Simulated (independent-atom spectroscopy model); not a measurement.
Electron backscattering and penetration of YSi₂Ru₂

Material: YSi₂Ru₂, density 7.001 g/cm³ (from a cell in the Crystallography Open Database). Simulated by single-scattering Monte Carlo in a thick homogeneous target (6000 tracks per energy, so values carry statistical noise): Dirac partial-wave elastic cross sections of free atoms and continuous slowing down by the Joy-Luo formula, without straggling or secondary electrons. Tracks are followed down to 3 % of the beam energy or 100 eV, whichever is larger.

Beam tilt 30° from the normal.

```csv
beam (keV),backscatter coefficient,mean exit energy / beam energy,depth holding 99 % of tracks (nm),median deposition depth (nm),radius holding 90 % of exits (nm)
5,0.37,0.72,140,41,76
7,0.38,0.72,240,69,140
30,0.38,0.73,2500,740,1500
```

Run: 1.6 s of CPU time on 1 thread of Intel(R) Xeon(R) Processor @ 2.60GHz (shared host), peak memory 0.87 GiB.
